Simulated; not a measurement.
**GeAs₂ and its competing phases**

Computed with an electronic-structure code, DFT PBE, scalar-relativistic, plane waves, PAW. Settings: cutoff 420 eV, Γ-centred meshes spaced at most about 0.3 Å⁻¹, and about 0.25 Å⁻¹ or finer for metals (2π included), Gaussian smearing. No spin polarisation.

The zero of energy is the elements' standard structures at the same level; no fitted shifts are applied.

Temperature and zero-point effects are left out. Weakly bound directions are ill-defined at this level, which has no dispersion term (Pbam), and this can change margins and order among such cells. The reference form of As is held partly by dispersion forces, which this level lacks.

The competitors are the elements and 2 reference phases of this chemical system (from databases or known types: GeAs, GeAs2), relaxed at the same level; other known phases may be missing.

The candidate was reached from: Dy2In type (P6_3/mmc).

```cif
data_structure
_symmetry_space_group_name_H-M 'P6_3/mmc'
_symmetry_Int_Tables_number 194
_cell_length_a 4.8307
_cell_length_b 4.8307
_cell_length_c 5.7211
_cell_angle_alpha 90.000
_cell_angle_beta 90.000
_cell_angle_gamma 120.000
_cell_volume 115.62
loop_
_atom_site_label
_atom_site_type_symbol
_atom_site_symmetry_multiplicity
_atom_site_Wyckoff_symbol
_atom_site_fract_x
_atom_site_fract_y
_atom_site_fract_z
_atom_site_occupancy
Ge1 Ge 2 c 0.33333 0.66667 0.25000 1
As1 As 2 d 0.33333 0.66667 0.75000 1
As2 As 2 a 0.00000 0.00000 0.00000 1
```

**Question.** Where does it stand against these competitors?

**Answer.** Not the lowest form: another structure of the same formula lies lower. Its formation energy is 0.391 eV/atom. The lowest competing phase at this composition is this:

```csv
phase,space group,source,share of atoms,ΔE_f (eV/atom)
GeAs2,Pbam (No. 55),Materials Project,1.0000,-0.052
```

The candidate lies 0.44 eV/atom above this phase. The candidate matches no cell in the subsets of the Crystallography Open Database and the Materials Project at hand. A phase this far over the hull is unlikely to be made. It has the Ni2In type.
